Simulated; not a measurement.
Input:

Input:
```yaml
crystal:
  lattice:
    - [3.1248752264, 0.0, 0.0]
    - [-1.5624376132, 2.7062213297, 0.0]
    - [0.0, 0.0, 30.0]
  periodic: [true, true, false]
  atoms:
    - { symbol: W, position: [0.3333333333, 0.6666666667, 0.4717177861] }
    - { symbol: W, position: [0.6666666667, 0.3333333333, 0.5282822139] }
kpoints:
  mp_grid: { grid: [24, 24, 1] }
hamiltonian:
  xc: r2scan
  dispersion: d4
  pseudopotentials: { kind: paw }
scf:
  occupations: { method: gaussian, width: 0.1 }
relax:
  f_tol: 0.005
  max_steps: 150
output:
  eigenvalues: true
  stress: true
  write_potential: true
  volumetric_format: []
```

Output (shortened):

```
WARN output.stress: scf.convergence.dr2_threshold = 2.5e-8 eV (the default of a walk held to its f_tol) is looser than the 2e-10 eV advised for a printed …
Relaxation: its limit of steps is 150 (relax.max_steps)
Pseudopotentials: kind: paw
Pseudopotential: W, paw, valence charge 14
Functional definition: r2SCAN
Crystal: 2 atoms, lattice volume = 253.698 Å³
Basis set: ecut = 500 eV, 6469 PW (Γ), exchange–correlation on 96×96×900 points (64 copies of the dense FFT grid, shifted against one another)
Bands: 18, of which v1, the nominal top of the filled ones, is band 14 counted from 1 (13 counted from 0)
Symmetry: 12 space group operations
Space group: P-3m1 (ITA 164), of the structure as read, at distance tolerance 6.3e-5 Å
k-points: 61 of 576
PAW frozen core: W, regenerated for the run's functional
Initial wavefunctions: pseudopotential atomic-orbital guess
Eigensolver: davidson
Functional: x = r2scan, c = r2scan; τ floored in thin density (d = 2e-4 eV/Å³)
all-band conjugate gradients solve this SCF's bands
SCF 1 converged in 6 iterations: F = -20790.874736 eV  dr2 = 5.84e-7
  Residual-converged pass: ⟨swp⟩=1.0  Hψ=1342  notcnv=0  max |occ|·‖R‖ = 7.0e-9 eV (tolerance 1.0e-8 eV)  dr2=5.84e-7  dr2_τ=2.75e-8  dr2_onsite=4.46e-9  max |Δocc| = 3.3e-10
relax step   1: F+E_penalty+E_count = -20790.87473647 eV  Δ(F+E_penalty+E_count) = +0.000e0 eV  max|allowed force component| = 7.971e-1 eV/Å  Δτ_max = 0.0000 Å  (6 SCF iters, dr2 threshold 6.25e-7 eV, accepted)
density extrapolation: transplant  |δρ|_rms = 2.240e-2 e/Å³  SAD shift = 3.193e-2 e/Å³
Crystal: 2 atoms, lattice volume = 253.698 Å³
Initial density: handed on by an earlier stage of this run
Initial wavefunctions: those handed on with the density
SCF 2 converged in 5 iterations: F = -20790.870381 eV  dr2 = 6.46e-6
relax step   2: F+E_penalty+E_count = -20790.87038093 eV  Δ(F+E_penalty+E_count) = +4.356e-3 eV  max|allowed force component| = 9.444e-1 eV/Å  Δτ_max = 0.0388 Å  (5 SCF iters, dr2 threshold 3.97e-5 eV, rejected (line search))
density extrapolation: transplant  |δρ|_rms = 2.256e-2 e/Å³  SAD shift = 1.611e-2 e/Å³
Crystal: 2 atoms, lattice volume = 253.698 Å³
SCF 3 converged in 7 iterations: F = -20790.889545 eV  dr2 = 3.50e-9
relax step   3: F+E_penalty+E_count = -20790.88954537 eV  Δ(F+E_penalty+E_count) = -1.481e-2 eV  max|allowed force component| = 4.101e-2 eV/Å  Δτ_max = 0.0192 Å  (7 SCF iters, accepted)
density extrapolation: transplant  |δρ|_rms = 2.250e-2 e/Å³  SAD shift = 7.418e-4 e/Å³
Crystal: 2 atoms, lattice volume = 253.698 Å³
SCF 4 converged in 4 iterations: F = -20790.889582 eV  dr2 = 5.37e-8
relax step   4: F+E_penalty+E_count = -20790.88958235 eV  Δ(F+E_penalty+E_count) = -3.698e-5 eV  max|allowed force component| = 1.337e-4 eV/Å  Δτ_max = 0.0009 Å  (4 SCF iters, dr2 threshold 1.05e-7 eV, accepted)
Crystal: 2 atoms, lattice volume = 253.698 Å³
SCF 5 converged in 2 iterations: F = -20790.889582 eV  dr2 = 4.03e-9
relax step   5: F+E_penalty+E_count = -20790.88958237 eV  Δ(F+E_penalty+E_count) = -1.987e-8 eV  max|allowed force component| = 7.495e-5 eV/Å  Δτ_max = 0.0000 Å  (2 SCF iters, accepted)
Crystal: 2 atoms, lattice volume = 253.698 Å³
SCF 6 converged in 2 iterations: F = -20790.889582 eV  dr2 = 1.31e-9
WARN: The output density's exchange-correlation potential varies sharply where the density is thin …
SCF converged after 2 iterations
Stability not checked: this state was not tested for a lower state beside it, because too few of the mixer's solves of this state at the end of the SCF gave a …
Free energy (F): -20790.889582 eV
Harris-Foulkes:  -20790.889582 eV  (|F-HF|=3.06e-10)
Internal energy: -20790.881740 eV  (E = F + TS)
E sigma→0 (E₀):  -20790.885661 eV
Entropy (-TS):   -0.007842 eV (-3.921 meV/atom)
Fermi energy:    -4.042990 eV
--- Per-component energies (eV) ---
  E_band       = -921.238277
  E_kinetic    = 897.107419
  E_local      = -55182.361030  (includes V_loc(G=0)·N_el)
  E_nonlocal   = 8.283084
  E_hartree    = 27055.176333
  E_xc         = -493.644162
  E_vxc        = -514.164038  (∫ρ·V_xc dr)
  E_paw        = -17187.500508  (= ΣΔE_a)
  E_vpaw       = -267.588761  (= ΣTr[D̂ρ^β])
  E_aug_tail   = -0.000097  (compensation charges beyond the density's cutoff)
  E_vtau       = 27.127422  (kinetic-family band-sum trace: ∫τ·v_τ [+ j·A + Jᵃ·Aᵃ] dr)
  E_ewald      = 24113.405007
  E_disp       = -0.171889  (pairwise vdW)
  E_core_change = -1.175898  (= ΣΔE_core)
  E_smearing   = -0.007842  (= −TS)
  E_closure    =  0.000000  (closes the sum)
  Σ components = -20790.889582   (vs F -20790.889582, Δ=0.00e0)
--- Forces (eV/Å), atoms counted from 1 ---
  atom   1  W      0.00000000     0.00000000    -0.00012185
  atom   2  W      0.00000000     0.00000000     0.00012185
  max |Σ_I F_I| component: 3.70e-17 eV/Å
--- 2D stress c σ (N/m, compression-positive) ---
       -3.125545       0.000000       0.000000
        0.000000      -3.125545       0.000000
        0.000000       0.000000       0.000000
  P = ½ c Tr σ = -3.1255 N/m
  The stress holds the Pulay correction. Without it, at fixed plane waves: P = -3.1632 N/m
  The stress includes an estimate of the error left by incomplete SCF convergence (largest component 0.0007 N/m …
--- Band table (eV; the first three rows and the last of 61) ---
  k-point 0: bands = ["-79.8378", "-79.4830", "-44.1156", "-43.4429", "-43.4429", "-42.7858", "-42.7858", "-42.7192", "-11.6714", "-9.4713", "-6.2867", "-6.2867", "-5.9950", "-5.9950", "-5.3066", "-3.7514", "-1.0774", "-1.0774"]
  k-point 1: bands = ["-79.8360", "-79.4840", "-44.1155", "-43.4590", "-43.4474", "-42.7882", "-42.7845", "-42.7126", "-11.6144", "-9.4261", "-6.3899", "-6.2717", "-6.0643", "-5.9485", "-5.1798", "-3.6916", "-1.1304", "-1.0895"]
  k-point 2: bands = ["-79.8308", "-79.4868", "-44.1153", "-43.5040", "-43.4604", "-42.7955", "-42.7808", "-42.6948", "-11.4459", "-9.2943", "-6.6072", "-6.2453", "-6.2282", "-5.8105", "-4.8912", "-3.5336", "-1.3439", "-1.1163"]
  k-point 60: bands = ["-79.6340", "-79.6340", "-44.0797", "-44.0797", "-43.9284", "-42.8375", "-42.6681", "-42.6681", "-7.9862", "-6.8857", "-6.8857", "-6.4451", "-5.2374", "-5.2374", "-4.1030", "-0.9913", "-0.9913", "-0.3205"]
  band table: 18 of 18 bands, residual norms ≤ 1.0e-3 eV
--- Relaxed structure (5 steps of the walk, 4 accepted, 0 SCFs on fresh bases) ---
  F+E_penalty+E_count = -20790.88958237 eV   max|allowed force component| = 7.495e-5 eV/Å
  cell:  # Å, volume = 253.6981 Å³
    - [3.124875226389002, 0.0, 0.0]
    - [-1.562437613194501, 2.7062213297095243, 0.0]
    - [0.0, 0.0, 30.0]
  atoms:
    - { symbol: W, position: [0.3333333333333333, 0.6666666666666666, 0.4723289823347288] }
    - { symbol: W, position: [0.6666666666666665, 0.3333333333333333, 0.5276710176652711] }
```

Cost: about 2.7 core-minutes (a rough figure) on shared cores.

This run is a variant of the relaxed cell: strain +2 % along x, +2 % along y, atoms relaxed.

The layer was typed in or built on a layer type; whether it exists free-standing was not checked. The strained cell keeps its size and symmetry.

Potentials: the later of the program's two PAW sets.

The program is a plane-wave DFT code.
